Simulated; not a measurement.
IrC:
```yaml
crystal:
  lattice:
    - [0.00000, 2.29000, 2.29000]
    - [2.29000, 0.00000, 2.29000]
    - [2.29000, 2.29000, 0.00000]
  atoms:
    - { symbol: Ir, position: [0.00000, 0.00000, 0.00000] }
    - { symbol: C, position: [0.25000, 0.25000, 0.25000] }
```

Relaxed with PBEsol. Special points in fractions of this cell's reciprocal vectors: Γ (0.000, 0.000, 0.000); X (0.500, 0.000, 0.500); U (0.625, 0.250, 0.625); K (0.375, 0.375, 0.750); L (0.500, 0.500, 0.500); W (0.500, 0.250, 0.750).

### Question
List the band energies nearest the Fermi level at these points for PBEsol (plane waves, PAW).

### Answer
In eV from the Fermi level; about four levels below and at most two above (degenerate sets whole), none deeper than 8.9 eV; … stands for higher levels left out; points with the same levels are listed once.

```csv
k,below,above
Γ,-6.89 -6.89 -6.89 -2.45 -2.45,3.44 …
X,-3.97 -3.97 -3.24 -1.32 -0.17,0.71 0.71 …
U,-4.28 -4.02 -2.04 -0.30,1.76 …
L,-6.20 -6.20 -1.81 -1.81 -0.94,…
W,-4.70 -2.57 -2.35 -0.87,1.14 …
```

Space group F-43m (zinc blende). The start of the workflow was typed in or built on a structure type; neither database checked (COD, Materials Project) lists it. Whether it is the stable phase at ambient conditions was not checked. The PBEsol relaxation kept the symmetry of its start; its stability against distortions is not shown here. No spin polarisation was allowed. Its formation energy is positive at this level, so the cell may be metastable or incomplete. Spin–orbit coupling is left out wherever it is not named.

Potentials: the earlier of the program's two PAW sets. The files were generated under PBE; for other functionals the program regenerates the frozen cores, and for LDA and PBEsol the local potential too.
